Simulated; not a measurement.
**All-electron single point on SiO2**

System: SiO2 in a typed cell, space group Amm2, 6 atoms, 8.02 Å³ an atom.

Lattice in Å, fractional positions:
```yaml
crystal:
  lattice:
    - [4.23000, 0.00000, 0.00000]
    - [0.00000, 4.23000, 0.00000]
    - [0.00000, 0.00000, 2.69000]
  atoms:
    - { symbol: Si, position: [0.99499, 0.99499, 0.00000] }
    - { symbol: Si, position: [0.49830, 0.49830, 0.50000] }
    - { symbol: O, position: [0.30875, 0.30875, 0.00000] }
    - { symbol: O, position: [0.69475, 0.69475, 0.00000] }
    - { symbol: O, position: [0.81114, 0.19714, 0.50000] }
    - { symbol: O, position: [0.19714, 0.81114, 0.50000] }
```

Method: PBE, scalar-relativistic, point nuclei, basis target 0.25 meV an atom; all-electron LAPW (development build of 0.2). Sampling: 4×4×6 Γ-centred k-points, fixed occupations. No spin polarisation. The k mesh is on the coarse side. Atoms are numbered as listed.

Problem. What forces and stress does this run give?

Solution. 
```json
{"atom": "Si1", "Fx (eV/Å)": "0.407", "Fy (eV/Å)": "0.407", "Fz (eV/Å)": "0.000"}
{"atom": "Si2", "Fx (eV/Å)": "0.137", "Fy (eV/Å)": "0.137", "Fz (eV/Å)": "0.000"}
{"atom": "O3", "Fx (eV/Å)": "-0.083", "Fy (eV/Å)": "-0.083", "Fz (eV/Å)": "0.000"}
{"atom": "O4", "Fx (eV/Å)": "-0.081", "Fy (eV/Å)": "-0.081", "Fz (eV/Å)": "0.000"}
{"atom": "O5", "Fx (eV/Å)": "-0.209", "Fy (eV/Å)": "-0.170", "Fz (eV/Å)": "0.000"}
{"atom": "O6", "Fx (eV/Å)": "-0.170", "Fy (eV/Å)": "-0.209", "Fz (eV/Å)": "0.000"}
```

Stress tensor (GPa, compression positive), pressure 1.00 GPa:
```
1.18 0.36 0.00
0.36 1.18 0.00
0.00 0.00 0.65
```

Run time: the PBE single point behind this (6 atoms in its input) took 56 s on one thread (processor not recorded). Command: `dft run in.yaml --backend cpu --pin off --plain --threads 1 --events-out e.ndjson --runs-dir o`. The host was shared with other jobs.
